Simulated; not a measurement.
MgO (rock salt), relaxed and computed with several functionals (plane waves, PAW).

```csv
functional,a (Å),gap (eV),ΔH_f (eV/atom),B₀ by P(V) fit (GPa),electron conductivity mass (mₑ)
PBEsol,?,?,?,?,?
r²SCAN,4.204,5.69,-2.95,167,0.36
PBE,4.254,4.46,-2.67,149,0.34
```

What belongs in the gaps?


- PBEsol, a (Å): 4.214
- PBEsol, gap (eV): 4.62
- PBEsol, ΔH_f (eV/atom): -2.74
- PBEsol, B₀ by P(V) fit (GPa): 157
- PBEsol, electron conductivity mass (mₑ): 0.34

All cells were relaxed under the symmetry of their starts (and spin orders); stability against distortions was not tested throughout.

Potentials: the later of the program's two PAW sets.

The program is a plane-wave DFT code.

Formation energies count from the lowest solids of the elements computed at the same level, not from gases.
